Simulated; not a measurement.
### Question
Rb$_{2}$O$_{2}$ in space group Immm (No. 71; Rb on 4i, O on 4g) is relaxed with PBE in a plane-wave PAW code. What lattice parameters of the conventional cell result?

### Answer
a = 4.265 Å, b = 6.062 Å, c = 7.192 Å.

### Question
Give the free coordinates with the occupied sites.

### Answer
In one choice of origin and axes:

```json
[
 {"atom": "Rb", "site": "4i", "symmetry": "mm2", "x": "0.0000", "y": "0.0000", "z": "0.2594"},
 {"atom": "O", "site": "4g", "symmetry": "m2m", "x": "0.0000", "y": "0.3746", "z": "0.0000"}
]
```

### Question
Is it a metal or does it have a gap at this level?

### Answer
A gap of 1.77 eV, indirect.

The workflow started from a Materials Project entry (that database holds measured and hypothetical structures alike); the Crystallography Open Database files this formula in space group No. 71, but the cells were not matched. Its standing as an ambient phase is unchecked. Symmetry was held in the PBE relaxation; whether a distortion lowers the energy is not shown. Spin–orbit coupling is left out wherever it is not named.

Potentials: the later of the program's two PAW sets.
